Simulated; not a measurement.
Input:

Input:
```yaml
crystal:
  lattice:
    - [4.534, 2.6027, 0.0]
    - [-4.534, 2.6027, 0.0]
    - [-2.953, 0.0, 4.8284]
  atoms:
    - { symbol: Al, position: [0.18059, 0.01179, 0.50365] }
    - { symbol: Al, position: [0.98821, 0.81941, 0.00365] }
    - { symbol: Al, position: [0.80993, 0.32559, 0.49022] }
    - { symbol: Al, position: [0.67441, 0.19007, 0.99022] }
    - { symbol: O, position: [0.29715, 0.88017, 0.88605] }
    - { symbol: O, position: [0.11983, 0.70285, 0.38605] }
    - { symbol: O, position: [0.95692, 0.19958, 0.87375] }
    - { symbol: O, position: [0.80042, 0.04308, 0.37375] }
    - { symbol: O, position: [0.6352, 0.54568, 0.87137] }
    - { symbol: O, position: [0.45432, 0.3648, 0.37137] }
kpoints:
  mp_grid: { grid: [6, 6, 5] }
basis: { xc_grid: 2 }
hamiltonian:
  xc: pbe
  pseudopotentials: { paw: { folder: ./paw }, kind: paw }
scf:
  occupations: { method: gaussian, width: 0.05 }
relax:
  f_tol: 0.02
  max_steps: 150
  cell: {}
output: { eigenvalues: true }
```

Output (shortened):

```
Pseudopotential: Al, paw, valence charge 3
Pseudopotential: O, paw, valence charge 6
Functional definition: PBE
Crystal: 10 atoms, lattice volume = 113.956 Å³
Basis set: ecut = 420 eV, 2231 PW (Γ), exchange–correlation on 72×72×80 points (8 copies of the dense FFT grid, shifted against one another)
Bands: 34, of which v1, the nominal top of the filled ones, is band 24 counted from 1 (23 counted from 0)
Symmetry: 2 space group operations
Space group: Cc (ITA 9), of the structure as read, at distance tolerance 4.8e-5 Å
k-points: 55 of 180 (time reversal used)
SCF 1 converged in 8 iterations: F = -5566.923713 eV  dr2 = 4.75e-9
relax step   1: F+E_penalty+E_count = -5566.92371308 eV  Δ(F+E_penalty+E_count) = +0.000e0 eV  max|allowed force component| = 1.650e0 eV/Å  Δτ_max = 0.0000 Å  P = -3.498 GPa  Ω = 113.956 Å³  (8 SCF iters, dr2 threshold 1.00e-7 eV, accepted)
Crystal: 10 atoms, lattice volume = 125.847 Å³
Basis set: ecut = 420 eV, 2459 PW (Γ), exchange–correlation on 72×72×80 points (8 copies of the dense FFT grid, shifted against one another)
SCF 2 converged in 7 iterations: F = -5568.072359 eV  dr2 = 6.06e-7
relax step   2: F+E_penalty+E_count = -5568.07235879 eV  Δ(F+E_penalty+E_count) = -1.149e0 eV  max|allowed force component| = 8.568e-1 eV/Å  Δτ_max = 0.1949 Å  P = -6.776 GPa  Ω = 125.847 Å³  energy of the carried Pulay correction = -2.565e-2 eV  (7 SCF …
Crystal: 10 atoms, lattice volume = 117.037 Å³
Basis set: ecut = 420 eV, 2289 PW (Γ), exchange–correlation on 72×72×80 points (8 copies of the dense FFT grid, shifted against one another)
SCF 3 converged in 8 iterations: F = -5568.164028 eV  dr2 = 6.05e-7
relax step   3: F+E_penalty+E_count = -5568.16402758 eV  Δ(F+E_penalty+E_count) = -9.167e-2 eV  max|allowed force component| = 5.754e-1 eV/Å  Δτ_max = 0.2000 Å  P = +13.882 GPa  Ω = 117.037 Å³  energy of the carried Pulay correction = -6.901e-3 eV  (8 SCF …
Crystal: 10 atoms, lattice volume = 127.932 Å³
Basis set: ecut = 420 eV, 2531 PW (Γ), exchange–correlation on 72×72×80 points (8 copies of the dense FFT grid, shifted against one another)
SCF 4 converged in 8 iterations: F = -5568.561386 eV  dr2 = 1.10e-7
relax step   4: F+E_penalty+E_count = -5568.56138619 eV  Δ(F+E_penalty+E_count) = -3.974e-1 eV  max|allowed force component| = 2.012e-1 eV/Å  Δτ_max = 0.0531 Å  P = -0.227 GPa  Ω = 127.932 Å³  energy of the carried Pulay correction = -2.989e-2 eV  (8 SCF …
Crystal: 10 atoms, lattice volume = 127.941 Å³
Basis set: ecut = 420 eV, 2523 PW (Γ), exchange–correlation on 72×72×80 points (8 copies of the dense FFT grid, shifted against one another)
SCF 5 converged in 6 iterations: F = -5568.577929 eV  dr2 = 3.36e-7
relax step   5: F+E_penalty+E_count = -5568.57792891 eV  Δ(F+E_penalty+E_count) = -1.654e-2 eV  max|allowed force component| = 1.381e-1 eV/Å  Δτ_max = 0.0320 Å  P = -0.116 GPa  Ω = 127.941 Å³  energy of the carried Pulay correction = -2.991e-2 eV  (6 SCF …
Crystal: 10 atoms, lattice volume = 128.686 Å³
Basis set: ecut = 420 eV, 2517 PW (Γ), exchange–correlation on 72×72×80 points (8 copies of the dense FFT grid, shifted against one another)
SCF 6 converged in 7 iterations: F = -5568.594085 eV  dr2 = 5.25e-7
relax step   6: F+E_penalty+E_count = -5568.59408512 eV  Δ(F+E_penalty+E_count) = -1.616e-2 eV  max|allowed force component| = 1.153e-1 eV/Å  Δτ_max = 0.1804 Å  P = -0.046 GPa  Ω = 128.686 Å³  energy of the carried Pulay correction = -3.141e-2 eV  (7 SCF …
Crystal: 10 atoms, lattice volume = 128.544 Å³
Basis set: ecut = 420 eV, 2511 PW (Γ), exchange–correlation on 72×72×80 points (8 copies of the dense FFT grid, shifted against one another)
SCF 7 converged in 6 iterations: F = -5568.599889 eV  dr2 = 1.21e-7
relax step   7: F+E_penalty+E_count = -5568.59988869 eV  Δ(F+E_penalty+E_count) = -5.804e-3 eV  max|allowed force component| = 3.661e-2 eV/Å  Δτ_max = 0.0206 Å  P = +0.031 GPa  Ω = 128.544 Å³  energy of the carried Pulay correction = -3.113e-2 eV  (6 SCF …
Crystal: 10 atoms, lattice volume = 128.533 Å³
SCF 8 converged in 6 iterations: F = -5568.600358 eV  dr2 = 7.60e-8
relax step   8: F+E_penalty+E_count = -5568.60035783 eV  Δ(F+E_penalty+E_count) = -4.691e-4 eV  max|allowed force component| = 7.441e-3 eV/Å  Δτ_max = 0.0103 Å  P = -0.004 GPa  Ω = 128.533 Å³  energy of the carried Pulay correction = -3.110e-2 eV  (6 SCF …
Crystal: 10 atoms, lattice volume = 128.533 Å³
Basis set: ecut = 420 eV, 2517 PW (Γ), exchange–correlation on 80×80×80 points (8 copies of the dense FFT grid, shifted against one another)
SCF 9 converged in 8 iterations: F = -5568.684118 eV  dr2 = 1.79e-11
relax step   9: F+E_penalty+E_count = -5568.68411819 eV  Δ(F+E_penalty+E_count) = -8.376e-2 eV  max|allowed force component| = 8.330e-3 eV/Å  Δτ_max = 0.0000 Å  P = +1.013 GPa  Ω = 128.533 Å³  stress off target by 1.41e0 GPa  SCF on the basis re-selected at …
Crystal: 10 atoms, lattice volume = 129.820 Å³
Basis set: ecut = 420 eV, 2551 PW (Γ), exchange–correlation on 80×80×80 points (8 copies of the dense FFT grid, shifted against one another)
SCF 10 converged in 6 iterations: F = -5568.687666 eV  dr2 = 2.98e-7
relax step  10: F+E_penalty+E_count = -5568.68766593 eV  Δ(F+E_penalty+E_count) = -3.548e-3 eV  max|allowed force component| = 1.296e-2 eV/Å  Δτ_max = 0.0263 Å  P = +0.111 GPa  Ω = 129.820 Å³  energy of the carried Pulay correction = -2.733e-3 eV  (6 SCF …
Crystal: 10 atoms, lattice volume = 130.036 Å³
Basis set: ecut = 420 eV, 2561 PW (Γ), exchange–correlation on 80×80×80 points (8 copies of the dense FFT grid, shifted against one another)
SCF 11 converged in 5 iterations: F = -5568.687434 eV  dr2 = 1.10e-7
relax step  11: F+E_penalty+E_count = -5568.68743371 eV  Δ(F+E_penalty+E_count) = +2.322e-4 eV  max|allowed force component| = 1.254e-2 eV/Å  Δτ_max = 0.0016 Å  P = -0.060 GPa  Ω = 130.036 Å³  energy of the carried Pulay correction = -3.197e-3 eV  (5 SCF …
Crystal: 10 atoms, lattice volume = 129.983 Å³
SCF 12 converged in 6 iterations: F = -5568.687591 eV  dr2 = 2.24e-9
relax step  12: F+E_penalty+E_count = -5568.68759113 eV  Δ(F+E_penalty+E_count) = -1.574e-4 eV  max|allowed force component| = 1.463e-3 eV/Å  Δτ_max = 0.0021 Å  P =  0.000 GPa  Ω = 129.983 Å³  energy of the carried Pulay correction = -3.081e-3 eV  (6 SCF …
Crystal: 10 atoms, lattice volume = 129.983 Å³
SCF 13 converged in 6 iterations: F = -5568.690907 eV  dr2 = 1.46e-11
relax step  13: F+E_penalty+E_count = -5568.69090695 eV  Δ(F+E_penalty+E_count) = -3.316e-3 eV  max|allowed force component| = 1.446e-3 eV/Å  Δτ_max = 0.0000 Å  P = +0.014 GPa  Ω = 129.983 Å³  stress off target by 4.94e-2 GPa  SCF on the basis re-selected at …
SCF converged after 6 iterations
Free energy (F): -5568.690907 eV
Harris-Foulkes:  -5568.690907 eV  (|F-HF|=4.73e-11)
Internal energy: -5568.690907 eV  (E = F + TS)
E sigma→0 (E₀):  -5568.690907 eV
Fermi energy:    4.938149 eV
--- Per-component energies (eV) ---
  E_band       = -164.720200
  E_kinetic    = 1124.344652
  E_local      = -2872.370841  (includes V_loc(G=0)·N_el)
  E_nonlocal   = 353.698455
  E_hartree    = 1090.082467
  E_xc         = -585.781919
  E_vxc        = -671.620711  (∫ρ·V_xc dr)
  E_paw        = -2858.237909  (= ΣΔE_a)
  E_vpaw       = -278.941350  (= ΣTr[D̂ρ^β])
  E_aug_tail   = 0.004703  (compensation charges beyond the density's cutoff)
  E_ewald      = -1820.430515
  E_smearing   =  0.000000  (= −TS)
  E_closure    = 0.000000  (closes the sum)
  Σ components = -5568.690907   (vs F -5568.690907, Δ=0.00e0)
--- Forces (eV/Å), atoms counted from 1 ---
  atom   1  Al     0.00045874    -0.00018752     0.00053877
  atom   2  Al     0.00045874     0.00018752     0.00053877
  atom   3  Al    -0.00144576    -0.00035845    -0.00107843
  atom   4  Al    -0.00144576     0.00035845    -0.00107843
  atom   5  O      0.00081146     0.00016302     0.00027816
  atom   6  O      0.00081146    -0.00016302     0.00027816
  atom   7  O     -0.00106675     0.00022585    -0.00048155
  atom   8  O     -0.00106675    -0.00022585    -0.00048155
  atom   9  O      0.00124161    -0.00030640     0.00074428
  atom  10  O      0.00124161     0.00030640     0.00074428
  max |Σ_I F_I| component: 2.46e-6 eV/Å
--- Stress (GPa, compression-positive) ---
        0.046287       0.000000       0.013393
        0.000000       0.003909       0.000000
        0.013379       0.000000      -0.008139
  P = ⅓ Tr σ = 0.0140 GPa (0.140 kbar)
--- Band table (eV; the first three rows and the last of 55) ---
  k-point 0: bands = ["-15.5116", "-14.5886", "-14.4259", "-14.4048", "-12.9231", "-12.8631", "-3.4357", "-3.2711", "-2.8071", "-1.1381", "-1.0239", "-0.6989", "-0.6062", "-0.2603", "0.2701", "0.5524", "1.2178", "1.3519", "1.4031", "1.4835", "2.2440", …
  k-point 1: bands = ["-15.4265", "-14.6611", "-14.4342", "-14.4322", "-12.9236", "-12.8731", "-3.3248", "-3.1357", "-2.5856", "-1.1745", "-1.1242", "-0.6809", "-0.5866", "-0.2444", "0.1801", "0.2548", "1.1821", "1.2802", "1.4083", "1.4723", "2.2260", …
  k-point 2: bands = ["-15.1961", "-14.8983", "-14.4520", "-14.4454", "-12.9166", "-12.8962", "-3.0825", "-2.9743", "-1.9148", "-1.2778", "-1.2134", "-0.9259", "-0.6958", "-0.4714", "-0.0548", "0.1570", "1.1645", "1.2059", "1.4249", "1.4336", "2.0795", …
  k-point 54: bands = ["-15.0589", "-14.9235", "-14.5793", "-14.4323", "-12.9263", "-12.9250", "-2.7815", "-2.7438", "-1.7451", "-1.6163", "-1.5471", "-0.9869", "-0.4298", "-0.1695", "0.1438", "0.1975", "0.7294", "0.8545", "0.9827", "1.1077", "2.4559", …
--- Relaxed structure (11 steps of the walk, 11 accepted, 2 SCFs on fresh bases) ---
  F+E_penalty+E_count = -5568.69090695 eV   max|allowed force component| = 1.446e-3 eV/Å   (the final SCF, on the basis selected at the relaxed cell)
  cell:  # Å, volume = 129.9829 Å³
    - [4.909590992665327, 2.7652104637972617, 0.05187027982667871]
    - [-4.909590992665327, 2.7652104637972617, -0.05187027982667871]
    - [-3.1423845924626326, 0.0, 4.754012240214857]
  atoms:
    - { symbol: Al, position: [0.15879170783396207, -0.005790932393306081, 0.5173945289092485] }
    - { symbol: Al, position: [1.0057909323933059, 0.8412082921660378, 0.017394528909248516] }
    - { symbol: Al, position: [0.7996167839909802, 0.3118210390967396, 0.4922440380336562] }
    - { symbol: Al, position: [0.6881789609032606, 0.20038321600902004, 0.9922440380336561] }
    - { symbol: O, position: [0.3052374772527569, 0.9806736898042332, 0.8847237029184222] }
    - { symbol: O, position: [0.01932631019576711, 0.6947625227472429, 0.3847237029184226] }
    - { symbol: O, position: [0.8764690041090615, 0.13107818547440542, 0.8635355131546228] }
    - { symbol: O, position: [0.8689218145255947, 0.12353099589093854, 0.36353551315462285] }
    - { symbol: O, position: [0.7605817324528462, 0.565934723657535, 0.86714221698405] }
    - { symbol: O, position: [0.4340652763424647, 0.23941826754715365, 0.36714221698404975] }
```

Cost: very roughly 4 core-minutes on shared cores.

The start of the workflow was typed in or built on a structure type; neither database checked (COD, Materials Project) lists it. It is not the phase usual at ambient conditions (space group No. 167). Symmetry was held in the PBE relaxation; its stability against distortions is not shown here.

Potentials: the earlier of the program's two PAW sets.

The program is a plane-wave DFT code.
